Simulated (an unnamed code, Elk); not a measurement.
Core holes on Os in elemental Os

```
Os
1.0
     2.73060    0.00000    0.00000
    -1.36530    2.36477    0.00000
     0.00000    0.00000    4.42357
Os
2
Direct
  0.33333 0.66667 0.25000
  0.66667 0.33333 0.75000
```

The cell is held at a set volume and isn't relaxed, so it needn't be at zero pressure.

Computed with Elk 11.2.3 (with local patches); functional PBEsol, scalar-relativistic. Settings: a Γ-centred 11×11×6 k mesh, Fermi–Dirac smearing of 0.082 eV, R·Kmax = 7, lmax = 8, sphere radii Os 2.43 bohr, no spin polarisation. Methods: all-electron APW+lo with Dirac cores.

Spin–orbit coupling is left out of the bands (the Dirac cores keep it), which matters for the heavy atoms. Elk's basis wasn't converged run by run.

Part or all of an electron is taken from a core state of atom 1 (Os) and put into the lowest empty bands, so the cell stays neutral. The hole repeats at 2.7 Å and is shared by both spins, which makes its energy higher than that of a spin-polarised hole, most of all for deep s shells.

PAW puts the pressure of this cell at -11.19 GPa.

| hole | ground-state level below the Fermi level (eV) | ΔE per electron (eV) | level below the new Fermi level (eV) | valence charge drawn into the sphere (e) |
| --- | --- | --- | --- | --- |
| 0.25 in 4d5/2 | 261.55 | 262.92 | 264.47 | ? |
| 0.50 in 4d5/2 | 261.55 | 264.42 | 267.49 | 0.552 |
| 1.00 in 4d5/2 | 261.55 | 267.37 | ? | 1.110 |

**Question.** Fill in "valence charge drawn into the sphere (e)" for the row "0.25 in 4d5/2".

**Answer.** 0.276.

**Question.** Fill in "level below the new Fermi level (eV)" for the row "1.00 in 4d5/2".

**Answer.** 273.27.

**Question.** Which two entries should agree by Slater's transition-state argument, and do they?

**Answer.** The level at half a hole and the energy of the whole hole: 267.49 against 267.37 eV, a difference of 0.13 eV. The whole hole costs 5.8 eV more than the depth of the ground-state level.

**Question.** What does the unnamed code give on PAW files with a hole dataset, in the same cell and mesh (cutoff 420 eV, files made under PBE, valence without spin)?

**Answer.** 4f 51.56 eV, 3d 1977.07 eV, 2p 11370.70 eV, 4d 272.63 eV. For p, d and f shells these are weighted means of the spin–orbit lines, which lie above the line of higher j. The two programs treat the hole's spin and the core's relativity in different ways, so their absolute values needn't agree.

**Question.** Replace the atom by Ir (the equivalent core). How alike is the screening?

**Answer.** The sphere gains 1.132 e over the ground state, against 1.110 e of valence charge with the whole hole.

The f density of states in the atom's sphere (states/eV, from each run's Fermi level), which dipole absorption from the hole's shell reaches:

```csv
E (eV),ground state,whole hole,Z+1
-1.0,0.011,0.011,0.011
-0.5,0.011,0.010,0.010
0.0,0.011,0.010,0.010
0.5,0.010,0.012,0.012
1.0,0.011,0.011,0.011
1.5,0.013,0.006,0.006
2.0,0.012,0.003,0.003
2.5,0.006,0.003,0.003
3.0,0.003,0.003,0.003
3.5,0.003,0.003,0.003
4.0,0.003,0.004,0.004
4.5,0.003,0.005,0.005
5.0,0.005,0.006,0.005
5.5,0.006,0.008,0.008
6.0,0.008,0.009,0.008
6.5,0.010,0.007,0.006
7.0,0.008,0.005,0.004
7.5,0.006,0.005,0.006
8.0,0.004,0.018,0.025
8.5,0.014,0.033,0.029
9.0,0.034,0.021,0.018
9.5,0.027,0.024,0.024
```

Wall time of the runs with 2 atoms in the input: unnamed code (2 runs), 5 to 12 s each. They ran on one thread of Arm Neoverse V2. The hosts were shared, so the times are rough. The unnamed code was a development build.
